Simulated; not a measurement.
A plane-wave DFT run (scalar-relativistic PAW potentials unless the input names others): input and command.

```yaml
crystal:
  lattice:
    - [3.0119330092, 0.0, 0.0]
    - [-1.5059665046, 2.6084105004, 0.0]
    - [0.0, 0.0, 34.0]
  atoms:
    - { symbol: Mn, position: [0.3333333333, 0.6666666667, 0.5329699321], spin: 3.51 }
    - { symbol: Mn, position: [0.6666666667, 0.3333333333, 0.4670300679], spin: 3.51 }
    - { symbol: "N", position: [0.0, 0.0, 0.5] }
    - { symbol: F, position: [0.6666666667, 0.3333333333, 0.5676187387] }
    - { symbol: F, position: [0.3333333333, 0.6666666667, 0.4323812613] }
  periodic: [true, true, false]
basis:
  ecutwfc: "400 K"
kpoints:
  mp_grid: { grid: [15, 15, 1] }
hamiltonian:
  xc: pbe
  dispersion: d3bj
scf:
  occupations: { method: gaussian, width: 0.1 }
  max_iter: 100
output:
  forces: true
  eigenvalues: true
  stress: true
magnetization:
  spin_polarized: true
efield:
  axis: 3
  amplitude: 0.1
```

```bash
dft run input.yaml --threads 2 --pin off --max-ram 6144MiB --backend cpu --events-out ev --progress --plain --runs-dir out
```

Question: Will this input run?

Answer: The program refuses it, because of a cutoff in the wrong unit (basis.ecutwfc: 420 → "400 K"). With the sound run's settings it is accepted.

Abridged log:
```
Error: inconsistent input (basis.ecutwfc, kpoints): the smallest per-k basis holds n_pw = 0 plane waves (k-point 1, counted from 0 among those solved) but the deck needs at least 29 band(s) per channel, and no run solves more bands than the smallest per-k basis has plane waves; raise basis.ecutwfc until the smallest per-k basis, which caps the automatic band count, holds at least 29 plane waves
```